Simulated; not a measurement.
## Phonons of Ac2O3 in the La2O3-type structure

Computed with an electronic-structure code (plane waves, PAW, 600 eV cutoff): PBEsol, scalar-relativistic, no spin polarisation, Gaussian smearing of 0.05 eV. The datasets are the program's generated set soft_2.

```
Ac O
1.0
     4.06484    0.00000    0.00000
    -2.03242    3.52026    0.00000
     0.00000    0.00000    6.22297
Ac O
2 3
Direct
  0.33333 0.66667 0.24425
  0.66667 0.33333 0.75575
  0.00000 0.00000 0.00000
  0.33333 0.66667 0.64468
  0.66667 0.33333 0.35532
```

The compound is reported in the structure type of the start.

Force constants come from finite displacements in a 2×2×1 supercell (the unit cell's 6×6×4 k-mesh, folded to it); the long-range dipole term is not included. Masses typed (u): Ac 227.0. Points in reciprocal vectors of this cell: Γ = (0.000, 0.000, 0.000), M = (0.500, 0.000, 0.000), K = (0.333, 0.333, 0.000), A = (0.000, 0.000, 0.500), L = (0.500, 0.000, 0.500), H = (0.333, 0.333, 0.500).

The supercell isn't repeated along every axis, so wave vectors with a part along such an axis can't be had from it and are left out, and thermodynamic sums miss that dispersion.

Task: Is the structure dynamically stable along this path, and where does the spectrum end?

Result: Not settled: a branch is imaginary, down to 16i cm⁻¹ between K and Γ, but only at interpolated points; at the wave vectors that fit the supercell all modes are real. The highest frequency is 475 cm⁻¹, at M. Points that don't fit the supercell are interpolated. The crystal has a gap, so without the dipole term Γ lacks its LO–TO splitting and the top of the spectrum may be off.

Frequencies at the named points (cm⁻¹, imaginary ones negative):
```tsv
point	ω (cm⁻¹)
Γ	0 0 0 80 80 153 176 176 183 350 350 368 379 379 417
M	59 89 93 97 127 163 188 204 244 283 309 329 377 473 475
K	40 95 95 125 125 149 215 218 218 298 298 375 429 436 436
```

The compound is known in this structure, so the unstable mode may be the calculation's: soft modes are sensitive to the volume, the k-mesh, the supercell and spin–orbit coupling, and real crystals can be held by temperature.

Run time: 2.7 min on 4 threads of Arm Neoverse V2 (shared host), peak memory 2.9 GiB.

No spin–orbit coupling, a notable omission for heavy elements.
